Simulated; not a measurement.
A run. Input:

Input:
```yaml
crystal:
  lattice:
    - [2.8500981763, 0.0, 0.0]
    - [-1.4250490881, 2.4682574239, 0.0]
    - [0.0, 0.0, 9.472929719]
  atoms:
    - { symbol: Ag, position: [0.0, 0.0, 0.0] }
    - { symbol: Ag, position: [0.0, 0.0, 0.5] }
    - { symbol: Ag, position: [0.3333333333, 0.6666666667, 0.25] }
    - { symbol: Ag, position: [0.6666666667, 0.3333333333, 0.75] }
kpoints:
  mp_grid: { grid: [16, 16, 5] }
basis: { xc_grid: 2 }
hamiltonian:
  xc: pbesol
  pseudopotentials: { paw: { folder: ./paw }, kind: paw }
scf:
  occupations: { method: gaussian, width: 0.1 }
relax:
  f_tol: 0.01
  max_steps: 60
  cell: { stress_tol: 0.015 }
output: { eigenvalues: true }
```

Output (shortened):

```
Pseudopotential: Ag, paw, valence charge 19
Functional definition: PBEsol
Crystal: 4 atoms, lattice volume = 66.640 Å³
Basis set: ecut = 420 eV, 1303 PW (Γ), exchange–correlation on 40×40×128 points (8 copies of the dense FFT grid, shifted against one another)
Bands: 46, of which v1, the nominal top of the filled ones, is band 38 counted from 1 (37 counted from 0)
Symmetry: 24 space group operations
Space group: P63/mmc (ITA 194), of the structure as read, at distance tolerance 4.1e-5 Å
k-points: 90 of 1280
SCF iter   1: F=—  HF=-30090.566108 eV  |F-HF|=—  |Δ(HF+E_count)|=         —  Δρ=8.41e-2  dr2=4.95e0  ethr=3.10e-3  ⟨swp⟩=5.4  Hψ=13265  notcnv=0  defer=67
preconditioner: auto → Kerker (q_TF=auto, 2.789 Å⁻¹)
SCF iter   2: F=—  HF=-30089.362991 eV  |F-HF|=—  |Δ(HF+E_count)|=    1.20e0  Δρ=2.79e-2  dr2=5.45e-1  ethr=3.10e-3  ⟨swp⟩=2.1  Hψ=7062  notcnv=0  defer=238
SCF iter   3: F=—  HF=-30089.207587 eV  |F-HF|=—  |Δ(HF+E_count)|=   1.55e-1  Δρ=1.09e-2  dr2=6.10e-2  ethr=7.17e-4  ⟨swp⟩=2.2  Hψ=6092  notcnv=0  defer=239
SCF iter   4: F=—  HF=-30089.200727 eV  |F-HF|=—  |Δ(HF+E_count)|=   6.86e-3  Δρ=2.55e-3  dr2=2.17e-3  ethr=8.02e-5  ⟨swp⟩=2.5  Hψ=6006  notcnv=0  defer=239
SCF iter   5: F=—  HF=-30089.200955 eV  |F-HF|=—  |Δ(HF+E_count)|=   2.27e-4  Δρ=3.87e-4  dr2=9.75e-5  ethr=2.85e-6  ⟨swp⟩=2.5  Hψ=7347  notcnv=0  defer=239
SCF iter   6: F=—  HF=-30089.200945 eV  |F-HF|=—  |Δ(HF+E_count)|=   9.83e-6  Δρ=1.07e-4  dr2=6.49e-6  ethr=1.28e-7  ⟨swp⟩=2.4  Hψ=6294  notcnv=0  defer=239
SCF iter   7: F=—  HF=-30089.200944 eV  |F-HF|=—  |Δ(HF+E_count)|=   4.12e-7  Δρ=5.72e-5  dr2=1.84e-6  ethr=8.54e-9  ⟨swp⟩=2.0  Hψ=6970  notcnv=0  defer=239
SCF iter   8: F=-30089.200944 eV  HF=-30089.200944 eV  |F-HF|=4.63e-9  |Δ(HF+E_count)|=   3.71e-7  Δρ=1.00e-5  dr2=4.53e-8  ethr=1.32e-10  ⟨swp⟩=8.3  Hψ=19442  notcnv=0
SCF 1 converged in 8 iterations: F = -30089.200944 eV  dr2 = 4.53e-8
relax step   1: F+E_penalty+E_count = -30089.20094398 eV  Δ(F+E_penalty+E_count) = +0.000e0 eV  max|allowed force component| = 2.284e-17 eV/Å  Δτ_max = 0.0000 Å  P = +0.184 GPa  Ω = 66.640 Å³  (8 SCF iters, dr2 threshold 1.00e-7 eV, accepted)
Crystal: 4 atoms, lattice volume = 66.775 Å³
Basis set: ecut = 420 eV, 1315 PW (Γ), exchange–correlation on 40×40×128 points (8 copies of the dense FFT grid, shifted against one another)
iter 1 solved again at ethr=1.23e-7 eV; its pass at ethr=3.10e-3 eV (dr2=9.36e-5 eV) is discarded
SCF iter   1: F=—  HF=-30089.205884 eV  |F-HF|=—  |Δ(HF+E_count)|=         —  Δρ=6.75e-4  dr2=1.33e-4  ethr=1.23e-7  ⟨swp⟩=2.3  Hψ=20429  notcnv=0
preconditioner: auto → Kerker (q_TF=auto, 2.788 Å⁻¹)
SCF iter   2: F=—  HF=-30089.205866 eV  |F-HF|=—  |Δ(HF+E_count)|=   1.75e-5  Δρ=3.79e-4  dr2=3.83e-5  ethr=1.23e-7  ⟨swp⟩=2.0  Hψ=6483  notcnv=0
SCF iter   3: F=—  HF=-30089.205865 eV  |F-HF|=—  |Δ(HF+E_count)|=   1.62e-6  Δρ=6.32e-5  dr2=1.59e-6  ethr=5.04e-8  ⟨swp⟩=2.7  Hψ=7378  notcnv=0
SCF iter   4: F=-30089.205865 eV  HF=-30089.205865 eV  |F-HF|=1.51e-9  |Δ(HF+E_count)|=   1.74e-7  Δρ=1.76e-5  dr2=1.38e-7  ethr=5.26e-10  ⟨swp⟩=5.4  Hψ=15649  notcnv=0
SCF 2 converged in 4 iterations: F = -30089.205865 eV  dr2 = 1.38e-7
relax step   2: F+E_penalty+E_count = -30089.20586505 eV  Δ(F+E_penalty+E_count) = -4.921e-3 eV  max|allowed force component| = 2.776e-17 eV/Å  Δτ_max = 0.0000 Å  P = -0.099 GPa  Ω = 66.775 Å³  energy of the carried Pulay correction = -7.295e-5 eV  (4 SCF …
Crystal: 4 atoms, lattice volume = 66.634 Å³
iter 1 solved again at ethr=5.90e-8 eV; its pass at ethr=3.10e-3 eV (dr2=4.49e-5 eV) is discarded
SCF iter   1: F=—  HF=-30089.205968 eV  |F-HF|=—  |Δ(HF+E_count)|=         —  Δρ=2.46e-4  dr2=4.01e-5  ethr=5.90e-8  ⟨swp⟩=2.0  Hψ=16356  notcnv=0
preconditioner: auto → Kerker (q_TF=auto, 2.789 Å⁻¹)
SCF iter   2: F=—  HF=-30089.205966 eV  |F-HF|=—  |Δ(HF+E_count)|=   2.24e-6  Δρ=1.05e-4  dr2=5.59e-6  ethr=5.28e-8  ⟨swp⟩=2.3  Hψ=5986  notcnv=0
SCF iter   3: F=—  HF=-30089.205965 eV  |F-HF|=—  |Δ(HF+E_count)|=   1.18e-6  Δρ=4.06e-5  dr2=7.56e-7  ethr=7.36e-9  ⟨swp⟩=1.8  Hψ=5012  notcnv=0
SCF iter   4: F=-30089.205965 eV  HF=-30089.205965 eV  |F-HF|=1.47e-8  |Δ(HF+E_count)|=   6.33e-9  Δρ=1.02e-5  dr2=3.74e-8  ethr=1.81e-10  ⟨swp⟩=4.9  Hψ=14544  notcnv=0
SCF 3 converged in 4 iterations: F = -30089.205965 eV  dr2 = 3.74e-8
relax step   3: F+E_penalty+E_count = -30089.20596455 eV  Δ(F+E_penalty+E_count) = -9.950e-5 eV  max|allowed force component| = 1.937e-17 eV/Å  Δτ_max = 0.0000 Å  P = +0.154 GPa  Ω = 66.634 Å³  energy of the carried Pulay correction = -1.172e-5 eV  (4 SCF …
Crystal: 4 atoms, lattice volume = 66.720 Å³
iter 1 solved again at ethr=9.88e-9 eV; its pass at ethr=3.10e-3 eV (dr2=7.51e-6 eV) is discarded
SCF iter   1: F=—  HF=-30089.205966 eV  |F-HF|=—  |Δ(HF+E_count)|=         —  Δρ=1.46e-4  dr2=1.54e-5  ethr=9.88e-9  ⟨swp⟩=2.0  Hψ=16246  notcnv=0
preconditioner: auto → Kerker (q_TF=auto, 2.788 Å⁻¹)
SCF iter   2: F=—  HF=-30089.205968 eV  |F-HF|=—  |Δ(HF+E_count)|=   2.81e-6  Δρ=5.52e-5  dr2=1.92e-6  ethr=9.88e-9  ⟨swp⟩=2.0  Hψ=6021  notcnv=0
SCF iter   3: F=—  HF=-30089.205968 eV  |F-HF|=—  |Δ(HF+E_count)|=   4.47e-7  Δρ=2.27e-5  dr2=2.33e-7  ethr=2.52e-9  ⟨swp⟩=2.3  Hψ=5815  notcnv=0
SCF iter   4: F=-30089.205968 eV  HF=-30089.205968 eV  |F-HF|=1.38e-9  |Δ(HF+E_count)|=   8.44e-9  Δρ=4.46e-6  dr2=7.02e-9  ethr=8.53e-11  ⟨swp⟩=3.9  Hψ=12648  notcnv=0
SCF 4 converged in 4 iterations: F = -30089.205968 eV  dr2 = 7.02e-9
relax step   4: F+E_penalty+E_count = -30089.20596788 eV  Δ(F+E_penalty+E_count) = -3.337e-6 eV  max|allowed force component| = 1.561e-17 eV/Å  Δτ_max = 0.0000 Å  P = +0.000 GPa  Ω = 66.720 Å³  energy of the carried Pulay correction = -5.020e-5 eV  (4 SCF …
Crystal: 4 atoms, lattice volume = 66.720 Å³
iter 1 solved again at ethr=7.29e-10 eV; its pass at ethr=3.10e-3 eV (dr2=5.54e-7 eV) is discarded
SCF iter   1: F=—  HF=-30089.205998 eV  |F-HF|=—  |Δ(HF+E_count)|=         —  Δρ=4.46e-5  dr2=7.20e-8  ethr=7.29e-10  ⟨swp⟩=4.1  Hψ=26874  notcnv=0
preconditioner: auto → Kerker (q_TF=auto, 2.788 Å⁻¹)
SCF iter   2: F=—  HF=-30089.206004 eV  |F-HF|=—  |Δ(HF+E_count)|=   5.87e-6  Δρ=2.29e-5  dr2=1.88e-8  ethr=9.47e-11  ⟨swp⟩=2.5  Hψ=6066  notcnv=0
SCF iter   3: F=—  HF=-30089.206004 eV  |F-HF|=—  |Δ(HF+E_count)|=   1.87e-7  Δρ=1.30e-6  dr2=3.34e-10  ethr=2.47e-11  ⟨swp⟩=2.0  Hψ=6109  notcnv=0
SCF iter   4: F=—  HF=-30089.206004 eV  |F-HF|=—  |Δ(HF+E_count)|=  3.57e-10  Δρ=4.04e-7  dr2=6.56e-11  ethr=1.00e-12  ⟨swp⟩=2.0  Hψ=6551  notcnv=0
SCF iter   5: F=—  HF=-30089.206004 eV  |F-HF|=—  |Δ(HF+E_count)|=  2.91e-11  Δρ=9.23e-8  dr2=4.28e-12  ethr=1.00e-12  ⟨swp⟩=1.0  Hψ=4140  notcnv=0
SCF iter   6: F=-30089.206004 eV  HF=-30089.206004 eV  |F-HF|=3.64e-12  |Δ(HF+E_count)|=    0.00e0  Δρ=2.71e-8  dr2=3.37e-13  ethr=1.00e-12  ⟨swp⟩=4.4  Hψ=13847  notcnv=0
SCF 5 converged in 6 iterations: F = -30089.206004 eV  dr2 = 3.37e-13
relax step   5: F+E_penalty+E_count = -30089.20600432 eV  Δ(F+E_penalty+E_count) = -3.643e-5 eV  max|allowed force component| = 1.099e-17 eV/Å  Δτ_max = 0.0000 Å  P = -0.001 GPa  Ω = 66.720 Å³  stress off target by 2.43e-3 GPa  SCF on the basis re-selected at …
basis re-selected at this cell: Δ(F+E_penalty+E_count) = -3.643e-5 eV, ΔP = -0.001 GPa vs the last step
the relaxation is at rest under the 24 symmetry operations that the run kept from its start: a minimum is not shown …
SCF converged after 6 iterations
Stability not checked: this state was not tested for a lower state beside it, because too few of the mixer's solves of this state at the end of the SCF gave a …
Free energy (F): -30089.206004 eV
Harris-Foulkes:  -30089.206004 eV  (|F-HF|=3.64e-12)
Internal energy: -30089.198913 eV  (E = F + TS)
E sigma→0 (E₀):  -30089.202459 eV
Entropy (-TS):   -0.007091 eV (-1.773 meV/atom)
Fermi energy:    17.474392 eV
--- Per-component energies (eV) ---
  E_band       = -922.191969
  E_kinetic    = 1870.585860
  E_local      = -8198.689574  (includes V_loc(G=0)·N_el)
  E_nonlocal   = 138.038713
  E_hartree    = 4035.027170
  E_xc         = -632.723864
  E_vxc        = -804.216268  (∫ρ·V_xc dr)
  E_paw        = -15550.502733  (= ΣΔE_a)
  E_vpaw       = -1997.966407  (= ΣTr[D̂ρ^β])
  E_aug_tail   = 0.001392  (compensation charges beyond the density's cutoff)
  E_ewald      = -11752.226838
  E_core_change = 1.290960  (= ΣΔE_core)
  E_smearing   = -0.007091  (= −TS)
  E_closure    =  0.000000  (closes the sum)
  Σ components = -30089.206004   (vs F -30089.206004, Δ=0.00e0)
  [band-id]    e_kinetic+e_local+e_nonlocal+2·e_hartree+e_vxc+e_vpaw+e_augmentation_tail = -922.191943   (vs E_band -922.191969, Δ=2.59e-5)
--- Forces (eV/Å), atoms counted from 1 ---
  atom   1  Ag     0.00000000     0.00000000     0.00000000
  atom   2  Ag     0.00000000     0.00000000     0.00000000
  atom   3  Ag     0.00000000     0.00000000     0.00000000
  atom   4  Ag     0.00000000     0.00000000     0.00000000
  max |Σ_I F_I| component: 2.31e-18 eV/Å
--- Stress (GPa, compression-positive) ---
       -0.002428       0.000000       0.000000
        0.000000      -0.002428       0.000000
        0.000000       0.000000       0.002332
  P = ⅓ Tr σ = -0.0008 GPa (-0.008 kbar)
--- Band table (eV; the first three rows and the last of 90) ---
  k-point 0: bands = ["-74.3610", "-74.3548", "-74.3456", "-74.3394", "-37.9393", "-37.8530", "-37.8454", "-37.7837", "-37.7837", "-37.7741", "-37.7741", "-37.7641", "-37.7641", "-37.7582", "-37.7545", "-37.7545", "9.5424", "10.9842", "10.9921", "11.0266", …
  k-point 1: bands = ["-74.3606", "-74.3557", "-74.3447", "-74.3399", "-37.9349", "-37.8774", "-37.8209", "-37.7831", "-37.7831", "-37.7757", "-37.7757", "-37.7626", "-37.7625", "-37.7625", "-37.7551", "-37.7551", "9.6229", "10.6443", "11.0428", "11.1322", …
  k-point 2: bands = ["-74.3593", "-74.3576", "-74.3429", "-74.3411", "-37.9222", "-37.9023", "-37.7957", "-37.7813", "-37.7813", "-37.7786", "-37.7786", "-37.7756", "-37.7596", "-37.7596", "-37.7569", "-37.7569", "9.8574", "10.2203", "11.0855", "11.1324", …
  k-point 89: bands = ["-74.3406", "-74.3406", "-74.3313", "-74.3313", "-37.8995", "-37.8975", "-37.8921", "-37.8820", "-37.8695", "-37.8686", "-37.8512", "-37.8488", "-37.8164", "-37.8078", "-37.8032", "-37.8010", "11.6386", "11.6488", "11.9084", "11.9713", …
--- Relaxed structure (4 steps of the walk, 4 accepted, 1 SCFs on fresh bases) ---
  F+E_penalty+E_count = -30089.20600432 eV   max|allowed force component| = 1.099e-17 eV/Å   (the final SCF, on the basis selected at the relaxed cell)
  cell:  # Å, volume = 66.7204 Å³
    - [2.869560551468198, -2.906459045199785e-11, 0.0]
    - [-1.4347802757089283, 2.485112335283675, 0.0]
    - [0.0, 0.0, 9.356149414768902]
  atoms:
    - { symbol: Ag, position: [0.0, 0.0, 0.0] }
    - { symbol: Ag, position: [0.0, 0.0, 0.49999999999999994] }
    - { symbol: Ag, position: [0.33333333333333326, 0.6666666666666665, 0.24999999999999997] }
    - { symbol: Ag, position: [0.6666666666666666, 0.3333333333333332, 0.7499999999999999] }
```

Cost: around 50 core-seconds (rough) on shared cores.

Space group P6_3/mmc (dhcp (α-La type)). The first step of the workflow began from a Materials Project structure, measured or hypothetical; the Crystallography Open Database files this formula in space group No. 194, but the cells were not matched. It is not the phase usual at ambient conditions (space group No. 225). The cell was relaxed with PBEsol under the symmetry of its start; its stability against distortions is not shown here. No spin polarisation was allowed. Scalar-relativistic: spin–orbit coupling is off unless named, which matters more the heavier the elements.

Potentials: the earlier of the program's two PAW sets. The files were generated under PBE; for other functionals the program regenerates the frozen cores, and for LDA and PBEsol the local potential too.

The program is a plane-wave DFT code.
